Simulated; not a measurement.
Relaxed-ion elastic tensor of As (diamond, Fd-3m) in GPa (Voigt order), PBEsol (plane waves, PAW); density 4.60 g/cm³, 27.03 Å³ per atom.

```
 38.4   58.8   58.8    0.0    0.0    0.0
 58.8   38.4   58.8    0.0    0.0    0.0
 58.8   58.8   38.4    0.0    0.0    0.0
  0.0    0.0    0.0  -35.1    0.0    0.0
  0.0    0.0    0.0    0.0  -35.1    0.0
  0.0    0.0    0.0    0.0    0.0  -35.1
```

Problem. Is the crystal mechanically stable?

Solution. No: the smallest eigenvalue of C is -35.1 GPa.

The start of the workflow was typed in or built on a structure type; neither database checked (COD, Materials Project) lists it. It is not the phase usual at ambient conditions (space group No. 166). Symmetry was held in the PBEsol relaxation. At this level the phase is mechanically unstable. As this level gives no gap, shear constants depend on the k-mesh and smearing (Fermi–Dirac, 0.1 eV here).

Potentials: the earlier of the program's two PAW sets. The files were generated under PBE; for other functionals the program regenerates the frozen cores, and for LDA and PBEsol the local potential too.
